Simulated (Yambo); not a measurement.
Yambo run on BN (space group P-6m2, No. 187). The wavefunctions are PBEsol (pw.x of Quantum ESPRESSO, ONCV potentials, scalar-relativistic) ones on a 6×6×2 mesh (8 occupied bands); a = 2.505 Å, b = 2.505 Å, c = 6.589 Å, α = 90.00°, β = 90.00°, γ = 120.00°.

Yambo input:

```
gw0
dyson
el_el_corr
HF_and_locXC
ppa
em1d
EXXRLvcs= 84 Ry
VXCRLvcs= 336 Ry
Chimod= "HARTREE"
% BndsRnXp
 1 | 139 |
%
NGsBlkXp= 14 Ry
% LongDrXp
 1.0 | 1.0 | 1.0 |
%
PPAPntXp= 27.2114 eV
% GbndRnge
 1 | 139 |
%
GTermKind= "BG"
DysSolver= "n"
ExtendOut
% QPkrange
 7 | 7 | 9 | 9 |
 13 | 13 | 8 | 9 |
 14 | 14 | 8 | 8 |
%
```

k points by index: 7 = M, 13 = K, 14 = H.

Table of the .qp output:

```
#    K-point    Band    Eo [eV]    E [eV]    E-Eo [eV]    Vxc [eV]    Vnlxc [eV]    Sc|Eo [eV]    Sc|E [eV]    dSc/dw|Eo [eV]    Re(Z)    Im(Z)
#
    7    9    4.282473    5.119740    0.837267    -11.31928    -6.350031    -3.969077    -4.131984    -5.294016    0.837133    -0.932272E-3
    13    8    -0.026969    -0.747719    -0.720750    -16.38968    -19.41956    2.137646    2.309127    -6.473477    0.807821    -0.001035
    13    9    4.388194    5.240733    0.852539    -10.85188    -5.533558    -4.297802    -4.465783    -5.361098    0.835409    -0.954039E-3
    14    8    0.000000    -0.714788    -0.714788    -16.46454    -19.48273    2.133093    2.303401    -6.482861    0.807596    -0.001035
```
(The two width columns are left out.) Convergence of these settings isn't established.

Geometry relaxed with PBE+D3(BJ).

This is not the ordinary phase of the substance; no match was found in the copy of COD used, and its stability was not checked.
